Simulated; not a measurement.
SiGe (CsCl type), relaxed and computed with several functionals (plane waves, PAW).

```tsv
functional	a (Å)	ΔH_f (eV/atom)	B₀ by P(V) fit (GPa)
PBE	3.242	0.51	73.1
PBEsol	___	___	___
r²SCAN	3.216	0.75	77.0
```

Task: Some entries are withheld; supply them.

Result: 
- PBEsol, a (Å): 3.197
- PBEsol, ΔH_f (eV/atom): 0.41
- PBEsol, B₀ by P(V) fit (GPa): 85.1

Constructed cells (a structure type filled with these elements, in neither database checked): SiGe, CsCl type. Unstable at this level: SiGe, CsCl type with PBEsol; SiGe, CsCl type with r²SCAN. All cells were relaxed under the symmetry of their starts (and spin orders); stability against distortions was not tested throughout. Spin–orbit coupling is left out wherever it is not named.

Potentials: the earlier of the program's two PAW sets. The files were generated under PBE; for other functionals the program regenerates the frozen cores, and for LDA and PBEsol the local potential too.

The program is a plane-wave DFT code.

Formation energies count from the lowest solids of the elements computed at the same level, not from gases.
